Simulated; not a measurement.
KVF₃ (cubic perovskite, space group No. 221) under volume change, r²SCAN (plane waves, PAW), atoms relaxed at each volume in a fixed cubic cell.

```csv
V (Å³/atom),E − E(relaxed) (meV/atom),P (GPa),gap on the k-mesh (eV)
12.710,33.1,9.20,2.40
13.130,13.9,5.61,2.35
13.549,3.3,2.57,2.31
13.968,0.0,0.01,2.28
14.387,2.9,-2.16,2.26
14.806,11.0,-4.00,2.24
15.225,23.5,-5.54,2.23
```

Q: What does a third-order Birch–Murnaghan fit give for V₀, B₀ and B′?

A: V₀ = 13.97 Å³/atom, B₀ = 78.4 GPa, B′ = 4.6.

Q: How does the gap respond to pressure near equilibrium?

A: dE_g/d ln V ≈ -0.9 eV, so dE_g/dP = −(dE_g/d ln V)/B₀ ≈ 12 meV/GPa (for the gap sampled on this mesh).

Space group Pm-3m (cubic perovskite). The first step of the workflow began from a Materials Project structure, measured or hypothetical; the Crystallography Open Database files this formula in space group No. 221, but the cells were not matched. Whether it is the stable phase at ambient conditions was not checked. The cell was relaxed with r²SCAN under the symmetry of its start, as lowered by the spin order; whether a distortion lowers the energy is not shown. Spin order of the final state: antiferromagnetic, chosen from 3 collinear starts compared on coarse meshes (ties went to the first, and starts can fall back to one state), not a proven ground state. Other orbital occupations within this spin state were not tried. No Hubbard U is applied.

Potentials: the later of the program's two PAW sets.
